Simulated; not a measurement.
TaNi3:
```xyz
4
Lattice="-1.7945 1.7945 3.6960 1.7945 -1.7945 3.6960 1.7945 1.7945 -3.6960" Properties=species:S:1:pos:R:3 pbc="T T T"
Ta     0.0000     0.0000     0.0000
Ni     0.0000     0.0000     3.6960
Ni     0.0000     1.7945     1.8480
Ni     1.7945     0.0000     1.8480
```

Relaxed with PBEsol. Special points in fractions of this cell's reciprocal vectors: Γ (0.000, 0.000, 0.000); X (0.000, 0.000, 0.500); P (0.250, 0.250, 0.250); N (0.000, 0.500, 0.000); M (0.500, 0.500, -0.500); S (0.309, 0.691, -0.309); S0 (-0.309, 0.309, 0.309); R (-0.118, 0.118, 0.500); G (0.500, 0.500, -0.118).

**Question.** List the band energies nearest the Fermi level at these points for PBEsol with spin–orbit coupling (plane waves, PAW).

**Answer.** In eV from the Fermi level; about four levels below and three above (degenerate sets whole), none deeper than 8.9 eV; points with the same levels are listed once.

| k | below | above |
|---|---|---|
| Γ | -0.90 -0.90 -0.30 -0.30 | 1.13 1.13 1.13 1.13 |
| X | -0.72 -0.72 -0.44 -0.44 | 0.26 0.26 0.95 0.95 |
| P | -1.50 -1.50 -0.95 -0.95 | 0.72 0.72 0.99 0.99 |
| N | -0.78 -0.78 -0.45 -0.45 | 0.33 0.33 1.97 1.97 |
| M | -0.78 -0.78 -0.31 -0.31 | 1.75 1.75 2.44 2.44 |
| S | -0.77 -0.77 -0.50 -0.50 | 0.65 0.65 2.24 2.24 |
| R | -0.79 -0.79 -0.50 -0.50 | 1.00 1.00 1.61 1.61 |

Space group I4/mmm. The workflow started from a Materials Project entry (that database holds measured and hypothetical structures alike); the Crystallography Open Database files this formula in space group No. 139, but the cells were not matched. Whether it is the stable phase at ambient conditions was not checked. The PBEsol relaxation kept the symmetry of its start; whether a distortion lowers the energy is not shown. No spin polarisation was allowed.

Potentials: the later of the program's two PAW sets.
